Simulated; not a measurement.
Problem. Each is relaxed and computed with PBE in a plane-wave PAW code. Which is the only one without a band gap?
(A) SnGe3, P-4m2 (Ge on 2g, Ge on 1a, Sn on 1c)
(B) Si3Ge, P-4m2 (Si on 2g, Si on 1a, Ge on 1c)
(C) Sn3O4, Pbam (Sn on 4h, Sn on 2c, O on 4g, O on 4h)
(D) SiGe, Cm (Pearson symbol mS32)

Solution. A, SnGe3, P-4m2 (Ge on 2g, Ge on 1a, Sn on 1c). SnGe3: no gap (a semimetal in PBE, whose valence and conduction bands touch at Γ); Si3Ge: gap 0.39 eV (indirect); Sn3O4: gap 1.04 eV (indirect); SiGe: gap 0.39 eV (direct). Typed or built starts, not in the databases checked: SnGe3, P-4m2 (Ge on 2g, Ge on 1a, Sn on 1c); Si3Ge, P-4m2 (Si on 2g, Si on 1a, Ge on 1c); Sn3O4, Pbam (Sn on 4h, Sn on 2c, O on 4g, O on 4h); SiGe, Cm (Pearson symbol mS32). All cells were relaxed under the symmetry of their starts (and spin orders); stability against distortions was not tested throughout. Scalar-relativistic: spin–orbit coupling is off unless named, which matters more the heavier the elements.

Potentials: the earlier of the program's two PAW sets.
